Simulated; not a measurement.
**PaSi2 (MoSi2-type structure)**

Level of theory: DFT, PBEsol, scalar-relativistic, collinear spin; plane waves to 420 eV with PAW datasets, 14×14×14 k-mesh, Gaussian smearing of 0.05 eV. The datasets are the program's generated set soft_2.

```
CELL_PARAMETERS angstrom
-1.62781 1.62781 5.01419
1.62781 -1.62781 5.01419
1.62781 1.62781 -5.01419
ATOMIC_POSITIONS crystal
Pa 0.00000 0.00000 0.00000
Si 0.30162 0.30162 0.00000
Si 0.69838 0.69838 0.00000
```

The cell came from substitution into a structure type; whether the compound takes it is for experiment to say.

Magnetic state: non-magnetic, site spin moments none.

The cell is relaxed to zero pressure at this level.

The cell has space group I4/mmm (read at 0.01 Å). In it the stress is 0.17, 0.17, 0.08, 0.00, 0.00, 0.00 GPa, so the shape isn't fully relaxed, and the largest force component 0.005 eV/Å. Each change below starts from this cell, without further relaxation. Stress is in GPa, positive in compression, in the order xx, yy, zz, yz, xz, xy; energies are counted from the cell above and are free energies with the smearing's entropy, which match forces and stress in a metal.

**Question.** What happens when atom 1 (Pa) is moved by 0.05 Å along y?

**Answer.** The energy changes by 4.1 meV per cell, and the force on it along the shift is -0.162 eV/Å (−F/u = 3.23 eV/Å²). Stress: 0.26, 0.12, 0.16, 0.00, 0.00, 0.00.
```
atom  Fx (eV/Å)      Fy     Fz
 Pa1      0.000  -0.162  0.000
 Si2      0.000   0.081  0.000
 Si3      0.000   0.081  0.000
```
In a harmonic crystal the energy would rise by −½F·u = ½ × 3.23 × 0.05² eV = 4.0 meV, which matches.

Scalar-relativistic only: spin–orbit splittings of the heavy atoms' levels are missing. The run wasn't fully tested for a lower electronic state. The starting moments died out; a magnetic state reached from other starts isn't excluded.

Timing: of two timed runs behind this (inputs of 3 atoms), the shorter needed 22 s of wall time and the longer 31 s, on 4 threads (processor not recorded). Among them: PBEsol single point, 31 s. The program was a development build.
